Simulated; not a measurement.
Relaxed-ion elastic tensor of AlN (rock salt, Fm-3m) in GPa (Voigt order), PBEsol in a plane-wave PAW code; density 4.11 g/cm³, 8.27 Å³ per atom.

|  | 1 | 2 | 3 | 4 | 5 | 6 |
|---|---|---|---|---|---|---|
| 1 | 453 | 168 | 168 | 0.0 | 0.0 | 0.0 |
| 2 | 168 | 453 | 168 | 0.0 | 0.0 | 0.0 |
| 3 | 168 | 168 | 453 | 0.0 | 0.0 | 0.0 |
| 4 | 0.0 | 0.0 | 0.0 | 312 | 0.0 | 0.0 |
| 5 | 0.0 | 0.0 | 0.0 | 0.0 | 312 | 0.0 |
| 6 | 0.0 | 0.0 | 0.0 | 0.0 | 0.0 | 312 |

### Question
Is the crystal mechanically stable?

### Answer
Yes: the smallest eigenvalue of C is 286 GPa.

### Question
Work out the Voigt, Reuss and Hill averages.

### Answer
K_V = 263, K_R = 263, K_H = 263; G_V = 244, G_R = 212, G_H = 228 GPa.

### Question
Give Young's modulus, Poisson's ratio, Pugh's ratio and the universal anisotropy index.

### Answer
E = 9KG/(3K + G) = 530 GPa; ν = 0.16; K/G = 1.15 (brittle by the Pugh limit of 1.75); A_U = 5G_V/G_R + K_V/K_R − 6 = 0.77.

### Question
Estimate the sound speeds and the Debye temperature.

### Answer
v_l = √((K + 4G/3)/ρ) = 11700 m/s, v_t = √(G/ρ) = 7440 m/s, mean 8190 m/s; Θ = (h/k)(3n/4πV)^(1/3) v_m = 1210 K.

### Question
Give the Zener ratio and Young's modulus along [100], [110] and [111].

### Answer
A = 2C44/(C11 − C12) = 2.18; 1/E = S11 − 2(S11 − S12 − S44/2)Γ with Γ = 0, 1/4, 1/3 gives 363, 553, 670 GPa.

This is a known high-pressure phase of the composition, computed here at zero pressure and temperature. The PBEsol relaxation kept the symmetry of its start; phonons on a q-mesh show no instability.

Potentials: the later of the program's two PAW sets.
